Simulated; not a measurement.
ZnSe (zinc blende, space group No. 216), PBEsol (plane waves, PAW). The conduction-band minimum lies at Γ, with 1 equivalent valley. Second derivatives d²E/dk² of the lowest band at one valley (eV·Å²), along Cartesian directions:

| direction | d²E/dk² |
|---|---|
| [100] | 83.23 |
| [010] | 83.23 |
| [001] | 83.23 |
| [110] | 83.13 |
| [101] | 83.13 |
| [011] | 83.13 |

Problem. Find the principal effective masses, the density-of-states mass and the conductivity mass.

Solution. Off-diagonal terms follow from H_xy = H[110] − (H_xx + H_yy)/2, and m*/mₑ = 7.620 eV·Å² over each eigenvalue: 0.091, 0.091, 0.092. One valley's DOS mass (m₁m₂m₃)^(1/3) = 0.092, conductivity mass 3/(Σ 1/mᵢ) = 0.092 mₑ.

Problem. What effective density of states Nc follows at 300 K for parabolic valleys?

Solution. Nc = 2.509e19 × 1 × (0.092)^(3/2) ≈ 7.0e17 cm⁻³.

Space group F-43m (zinc blende). The PBEsol relaxation kept the symmetry of its start. Scalar-relativistic: spin–orbit coupling is off unless named, which matters more the heavier the elements.

Potentials: the earlier of the program's two PAW sets. The files were generated under PBE; for other functionals the program regenerates the frozen cores, and for LDA and PBEsol the local potential too.

Edges and masses are those of Kohn–Sham bands, whose gap is no quasiparticle gap.
